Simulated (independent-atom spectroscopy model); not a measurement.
**X-ray fluorescence of SrEuW₂O₆**

Material: SrEuW₂O₆, density 8.595 g/cm³ (from a DFT-relaxed cell). Calculated with the Sherman equation for a thick sample under monochromatic light: primary fluorescence only, ideal detector. Only a fixed set of main lines is modelled (Kα, Kβ; from Sc Lℓ, Lη, Lα, Lβ1-4,6,15, Lγ1-3; from Gd Mα and Mβ, which are rough), and Siegbahn partners within 80 eV are merged at their weighted mean. Lines under 1 keV or 0.3 % are left out.

Conditions: 22.163 keV photons, incidence 90°, take-off 30° from the surface.

```
energy (keV)  assignment  relative intensity  depth (μm)
       1.773     W Mα1,2                0.93        0.33
       5.843    Eu Lα1,2                 4.7         1.9
       6.438      Eu Lβ4                0.77         2.4
       6.457      Eu Lβ1                 3.7         2.4
       6.571      Eu Lβ3                 1.2         2.5
       6.844   Eu Lβ2,15                 1.2         2.8
       7.387        W Lℓ                 2.0         2.6
       7.484      Eu Lγ1                0.71         2.7
       7.784    Eu Lγ2,3                0.49         2.6
       8.391     W Lα1,2                48.2         2.9
       8.724        W Lη                0.97         3.2
       9.525       W Lβ4                 6.6         3.9
       9.612       W Lβ6                0.73         3.9
       9.672       W Lβ1                45.5         4.0
       9.819       W Lβ3                 8.8         4.1
       9.960    W Lβ2,15                12.5         4.2
      11.285       W Lγ1                 7.7         3.6
      11.646     W Lγ2,3                 3.1         3.2
      14.142    Sr Kα1,2               100.0         4.5
      15.832    Sr Kβ1,3                20.1         5.7
      16.085      Sr Kβ2                 2.7         5.9
```

The depth is the 1/e sampling depth of each line in this geometry.

No peak is listed for O: its lines are not excited, lie outside the range or fall under the cut.
